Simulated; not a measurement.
Relaxed-ion elastic tensor of PbI$_{2}$ in space group R-3m (No. 166; Pb on 3a, Pb on 3b, I on 6c, I on 6c) in GPa (Voigt order), the unnamed program at the r²SCAN+D4 level (PAW); density 5.86 g/cm³, 43.51 Å³ per atom.

|  | 1 | 2 | 3 | 4 | 5 | 6 |
|---|---|---|---|---|---|---|
| 1 | 25.2 | 8.9 | 7.2 | -1.3 | 0.0 | 0.0 |
| 2 | 8.9 | 25.2 | 7.2 | 1.3 | 0.0 | 0.0 |
| 3 | 7.2 | 7.2 | 15.3 | 0.0 | 0.0 | 0.0 |
| 4 | -1.3 | 1.3 | 0.0 | 4.8 | 0.0 | 0.0 |
| 5 | 0.0 | 0.0 | 0.0 | 0.0 | 4.8 | -1.3 |
| 6 | 0.0 | 0.0 | 0.0 | 0.0 | -1.3 | 8.1 |

Question: Is the crystal mechanically stable?

Answer: Yes: the smallest eigenvalue of C is 4.3 GPa.

Question: Work out the Voigt, Reuss and Hill averages.

Answer: K_V = 12.5, K_R = 11.6, K_H = 12.1; G_V = 6.4, G_R = 5.7, G_H = 6.1 GPa.

Question: Give Young's modulus, Poisson's ratio, Pugh's ratio and the universal anisotropy index.

Answer: E = 9KG/(3K + G) = 15.6 GPa; ν = 0.28; K/G = 1.99 (ductile by the Pugh limit of 1.75); A_U = 5G_V/G_R + K_V/K_R − 6 = 0.63.

Question: Estimate the sound speeds and the Debye temperature.

Answer: v_l = √((K + 4G/3)/ρ) = 1850 m/s, v_t = √(G/ρ) = 1020 m/s, mean 1130 m/s; Θ = (h/k)(3n/4πV)^(1/3) v_m = 95.9 K.

Question: How much does each axis shrink under pressure?

Answer: Linear compressibilities β_i = Σ_j S_ij (j = 1 to 3): x 19, y 19, z 47 per TPa.

The workflow started from a Materials Project entry (that database holds measured and hypothetical structures alike); the Crystallography Open Database files this formula in space group No. 166, but the cells were not matched. It is not the phase usual at ambient conditions (space group No. 164). Symmetry was held in the r²SCAN+D4 relaxation; its stability against distortions is not shown here. Scalar-relativistic: spin–orbit coupling is off unless named, which matters more the heavier the elements.

Potentials: the later of the program's two PAW sets.
